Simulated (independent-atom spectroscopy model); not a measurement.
X-ray reflectivity of CaF₂ / In / Ag / SiC

Model calculation of the specular X-ray reflectivity by Parratt recursion with Névot-Croce roughness and Henke factors; no beam divergence or background; θ is the grazing angle of incidence, not 2θ. Photon energy 10000 eV; layers from the top.

| layer | density (g/cm³) | thickness (nm) | roughness of its top (nm) |
| --- | --- | --- | --- |
| CaF₂ | 2.8 | 4.66 | 0.63 |
| In | 6.71 | 33.3 | 0.18 |
| Ag | 9.94 | 48.8 | 0.58 |
| SiC | 3.21 | substrate | 0.35 |

(θ (°), log₁₀ R): (0.060, -0.01), (0.070, -0.01), (0.080, -0.01), (0.090, -0.01), (0.100, -0.01), (0.110, -0.02), (0.120, -0.02), (0.130, -0.02), (0.140, -0.02), (0.150, -0.03), (0.160, -0.03), (0.170, -0.03), (0.180, -0.04), (0.190, -0.04), (0.200, -0.05), (0.210, -0.05), (0.220, -0.06), (0.230, -0.08), (0.240, -0.09), (0.250, -0.11), (0.260, -0.15), (0.270, -0.22), (0.280, -0.39), (0.290, -0.82), (0.300, -0.68), (0.310, -0.69), (0.320, -1.32), (0.330, -1.63), (0.340, -0.93), (0.350, -0.99), (0.360, -1.29), (0.370, -2.08), (0.380, -2.55), (0.390, -1.99), (0.400, -1.93), (0.410, -2.15), (0.420, -1.82), (0.430, -1.83), (0.440, -2.35), (0.450, -3.03)

The reflectivity stays below one half from 0.28° on. Away from its ends the grid shows 4 minima deeper than 0.02 in log₁₀ R, and log₁₀ R is -3.0 at 0.45°.
